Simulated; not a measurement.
## Defects and dopants in EuAgSeF

Calculated with a plane-wave PAW code (scalar-relativistic, PAW set soft_2), not measured. The host crystal, relaxed (Kohn–Sham gap 0.79 eV):

```
Eu Ag Se F
1.0
     4.19178    0.00000    0.00000
     0.00000    4.19178    0.00000
     0.00000    0.00000    9.35244
Eu Ag Se F
2 2 2 2
Direct
  0.50000 0.00000 0.34674
  0.00000 0.50000 0.65326
  0.00000 0.00000 0.00000
  0.50000 0.50000 0.00000
  0.00000 0.50000 0.19732
  0.50000 0.00000 0.80268
  0.00000 0.00000 0.50000
  0.50000 0.50000 0.50000
```

Atoms are relaxed in small periodic supercells at the host's cell. Distances are those to the atoms of the nearest element, out to 1.25 times the shortest (mean and range); atoms of other elements can lie among them. They are left out where the atom moved off its site or the cell is too small to hold the shell. Moments under 0.05 μB aren't shown.

```
         defect           method  host atoms  nearest element, host → defect (Å)  notes
Ag interstitial  PBE+U (Eu 6 eV)          16                                   –    b c
Cl on a Se site  PBE+U (Eu 6 eV)          16                                   –      b
      F vacancy  PBE+U (Eu 6 eV)          16                                   ?      a
```

Notes: a, atoms kept the symmetry of the start, so a distorted state could lie lower; b, one start alone; c, one start site alone, and another structure may lie lower.

Q: What does the calculation give for the withheld row?

A: nearest element, host → defect (Å): 4 Eu: 2.54 → 2.62.

Caveats: bands were filled unevenly over the k points at some point of the run; open f or d shells may hold a state above the lowest; the neutral cell holds a carrier in a band of the host; small cells.

Time and hardware: 12 of the runs behind this (inputs of 8 to 17 atoms) took 6 s to 3.4 min of wall time each (median 25 s), on 8 threads of various Arm Neoverse and Intel Xeon processors. Of these: PBE+U single point (3 runs, 16 atoms), 6 to 11 s each; PBE+U cell relaxation (3 runs, 8 atoms), 41 to 83 s each; PBE+U relaxation (3 runs, 15 to 17 atoms), 25 s to 3.4 min each. Each time covers all that its run computed. The machines were shared with other jobs. The program was a development build.
